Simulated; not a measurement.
MgCdS₂ in space group P3m1 (No. 156; Cd on 1b, S on 1b, Mg on 1c, S on 1c) at seven volumes, the unnamed program at the r²SCAN level (PAW), shape and atoms relaxed at each. One row is withheld.

| V (Å³/atom) | P (GPa) | gap on the k-mesh (eV) |
|---|---|---|
| 21.888 | 6.86 | 2.78 |
| 22.610 | 4.21 | 2.68 |
| 23.331 | 1.94 | 2.58 |
| 24.053 | 0.00 | 2.49 |
| 24.775 | ? | ? |
| 25.496 | -3.08 | 2.31 |
| 26.218 | -4.29 | 2.23 |

Q: Fit the shown pressures and predict the withheld one.

A: Third-order Birch–Murnaghan: P = (3/2)B₀(x^(7/2) − x^(5/2))[1 + (3/4)(B′ − 4)(x − 1)] with x = (V₀/V)^(2/3). Least squares on the six rows gives V₀ = 24.054 Å³/atom, B₀ = 59.67 GPa, B′ = 4.19. At V = 24.775, x = 0.9805 and P = -1.66 GPa. The run itself gave -1.65 GPa.

Q: Do the same for the gap.

A: A parabola in y = ln(V/V₀) gives E_g = 2.49 + (-3.1)y + (1)y² eV; at y = 0.0295 that is 2.40 eV. The run gave 2.40 eV.

The start of the workflow was typed in or built on a structure type; neither database checked (COD, Materials Project) lists it. Its standing as an ambient phase is unchecked. Symmetry was held in the r²SCAN relaxation; whether a distortion lowers the energy is not shown. The volume moved by 24 % from the start of the relaxation. Spin–orbit coupling is left out wherever it is not named.

Potentials: the earlier of the program's two PAW sets. The files were generated under PBE; for other functionals the program regenerates the frozen cores, and for LDA and PBEsol the local potential too.
